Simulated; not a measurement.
Screening note. A cold calorimeter or bolometer resolves small energies when its absorber holds little heat, and in an insulator that falls as (T/Θ)³.

The reference row is Si (diamond type). A cube of 1 mm edge at 2 K; all rows have a gap at this level.

Levels of theory: Debye temperature: PBEsol, elastic tensor, Hill average; volume per atom, density: PBEsol, relaxed cell.

Runs started from generated or typed cells of the structure named: ZnGeP2; ZnSiP2; CdSiP2; CsPbBr3; Si (diamond type). No claim is made that these are known or stable phases: MgZn3S4 (Pm, mP8); Si (P6₃/mmc, hP4); Mg2TeS (R3m, hR4). Spin–orbit coupling is left out unless named.

```csv
crystal,Debye temperature (K),V (Å³/atom),density (g/cm³)
ZnGeP2 (chalcopyrite),427,19.69,4.22
"MgZn3S4 (Pm, mP8)",342,20.03,3.61
ZnSiP2 (chalcopyrite),499,18.71,3.45
CdSiP2 (chalcopyrite),382,20.90,4.02
"Si (P6₃/mmc, hP4)",619,20.04,2.33
CsPbBr3 (Pnma),116,38.97,4.94
"Si (diamond type), reference",624,20.05,2.33
"Mg2TeS (R3m, hR4)",237,27.55,3.14
```

The figures follow from the printed values by these rules: C per volume = 1944 J/(K·mol)(T/Θ)³/(0.6022 V) = 3228 (T/Θ)³/V; thermodynamic noise = √(k_B T² C_total); relative noise = noise/noise_ref.

Q: Work out C, noise and relative noise for CdSiP2.

A: 
1. C = 3228 × (2/382)³/20.90 = 2.217e-5 J/K per cm³
2. noise: 2 × √(1.3806×10⁻²³ × 2.217e-5 × 0.00100)/1.602×10⁻¹⁹ = 6907 eV
3. relative noise: 6907/3377 = 2.0

Q: Put the candidates in order of relative noise, lowest first.

A: The same steps for every row:

```tsv
crystal	C (J/K per cm³)	noise (eV)	noise (relative)
ZnGeP2 (chalcopyrite)	1.685e-5	6021	1.78
MgZn3S4 (Pm, mP8)	3.223e-5	8328	2.5
ZnSiP2 (chalcopyrite)	1.111e-5	4889	1.45
CdSiP2 (chalcopyrite)	2.217e-5	6907	2.0
Si (P6₃/mmc, hP4)	5.433e-6	3419	1.01
CsPbBr3 (Pnma)	4.245e-4	30220	8.9
Si (diamond type), reference	5.301e-6	3377	1.00
Mg2TeS (R3m, hR4)	7.041e-5	12310	3.6
```

By relative noise (lowest first): Si (diamond type) (1.00 ± 0.060) ≈ Si (P6₃/mmc, hP4) (1.01 ± 0.061), ZnSiP2 (1.45 ± 0.087), ZnGeP2 (1.78 ± 0.11), CdSiP2 (2.0 ± 0.12), MgZn3S4 (Pm, mP8) (2.5 ± 0.15), Mg2TeS (R3m, hR4) (3.6 ± 0.22), CsPbBr3 (8.9 ± 0.54). The ± follows from allowances picked for this note (Debye temperature 4 %, volume per atom 1 %), carried to first order and added in quadrature, each row's own inputs moving alone; ≈ joins neighbours closer than their two ± added in quadrature. On this figure 0 of 7 candidates do clearly better than the reference.

Q: How does Debye temperature vary with density across these crystals?

A: Debye temperature falls with density in these rows (rank correlation −0.66 over 8 rows). The usual reason: dense absorbers stop radiation well, but heavy atoms slow sound and lower Θ.

Θ comes from averaged elastic constants. Free carriers, two-level defects, nuclear spins and metal films add heat capacity that the Debye law lacks. Where several phases of a formula are at hand, those over 0.1 eV/atom above the lowest were not drawn (by r²SCAN where it compared them, else by the largest value; a layered or molecular lowest phase counts only with a dispersion term); other phases could lie lower still. The rows are a sample and no shortlist: familiar crystals first, some related and some not, whatever their agreement with measurement; tables with many equal figures were not kept. Limits of the draw: gap over 1 eV but for Si, Ge and GaAs, no magnets; for moduli and speeds, an anisotropy index under 2.5, no layered crystals; no unfamiliar magnets, and cubic perovskites only if shown or known to be stable. As a rule kept out of such tables: 4f compounds, open-shell compounds run without a Hubbard term, cells found unstable in the tests at hand, cells close to a higher symmetry, and runs set to a pressure or over 12 % in volume from the crystal's fullest run.
